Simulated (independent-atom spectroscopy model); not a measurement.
# X-ray reflectivity of Be / GaAs

Calculated: specular X-ray reflectivity by Parratt recursion with Névot-Croce roughness and Henke factors; no beam divergence or background; θ is the grazing angle of incidence, not 2θ. Photon energy 8047.8 eV; layers from the top.

| layer | density (g/cm³) | thickness (nm) | roughness of its top (nm) |
| --- | --- | --- | --- |
| Be | 1.81 | 20.6 | 0.98 |
| GaAs | 5.32 | substrate | 0.43 |

(θ (°), log₁₀ R): (0.100, 0.00), (0.150, 0.00), (0.200, -0.01), (0.250, -0.06), (0.300, -0.10), (0.350, -1.23), (0.400, -1.71), (0.450, -1.69), (0.500, -2.00), (0.550, -2.69), (0.600, -2.74), (0.650, -2.56), (0.700, -2.76), (0.750, -3.30), (0.800, -3.41), (0.850, -3.20), (0.900, -3.31), (0.950, -3.71), (1.000, -3.91), (1.050, -3.73), (1.100, -3.77), (1.150, -4.05), (1.200, -4.28), (1.250, -4.20), (1.300, -4.19), (1.350, -4.38), (1.400, -4.59), (1.450, -4.59), (1.500, -4.58), (1.550, -4.71), (1.600, -4.88), (1.650, -4.94), (1.700, -4.95), (1.750, -5.03), (1.800, -5.16), (1.850, -5.25), (1.900, -5.29), (1.950, -5.35), (2.000, -5.46), (2.050, -5.55), (2.100, -5.60), (2.150, -5.67), (2.200, -5.75), (2.250, -5.84), (2.300, -5.91), (2.350, -5.98), (2.400, -6.06), (2.450, -6.14), (2.500, -6.21), (2.550, -6.28)

The reflectivity stays below one half from 0.35° on. Away from its ends the grid shows 5 minima deeper than 0.02 in log₁₀ R, and log₁₀ R is -6.3 at 2.55°.
